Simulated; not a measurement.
AlN (rock salt), relaxed with r²SCAN (plane waves, PAW): a = b = c = 4.0378 Å, α = β = γ = 90.00°.

```
Property                         Result
-------------------------------  ------
gap (eV)                           5.52
ΔH_f (eV/atom)                    -1.46
B₀ by P(V) fit (GPa)                276
electron conductivity mass (mₑ)    0.39
```

Q: The same phase is relaxed and computed with PBE in the same code. What are the cell and these values now?

A: a = b = c = 4.0706 Å, α = β = γ = 90.00°.

gap (eV): 4.44
ΔH_f (eV/atom): -1.19
B₀ by P(V) fit (GPa): 251
electron conductivity mass (mₑ): 0.39

Not the usual ambient phase: AlN, rock salt. All cells were relaxed under the symmetry of their starts (and spin orders); stability against distortions was not tested throughout.

Potentials: the later of the program's two PAW sets.

The program is a plane-wave DFT code.

Formation energies count from the lowest solids of the elements computed at the same level, not from gases.
